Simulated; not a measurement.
BN in space group P6_3/mmc (No. 194; B on 2b, N on 2d), PBE+D3(BJ) (plane waves, PAW), all energies at zero smearing, with the estimated change up to a 700 eV cutoff added, with one set of potentials and settings (totals compare only within such a set). Cell of 4 atoms (2 B, 2 N): -1085.387 eV.

| element | reference phase | E (eV/atom) |
|---|---|---|
| B | R-3m, 12 atoms in the cell | -156.1246 |
| N | P4_2/mnm, 4 atoms in the cell | -384.0808 |

Formation energy per atom, worked out: (-1085.387 − 2×(-156.1246) − 2×(-384.0808))/4 = -1.244 eV/atom (-120 kJ per mol of atoms), at 0 K, without zero-point energy or fitted corrections.

The workflow started from a Materials Project entry (that database holds measured and hypothetical structures alike). Its sites differ from those of the usual phase in this space group: another stacking or structure type. The PBE+D3(BJ) relaxation kept the symmetry of its start; whether a distortion lowers the energy is not shown. The references are the lowest solids computed at this level, not always the standard phases (solids in place of the gases).

Potentials: the earlier of the program's two PAW sets.
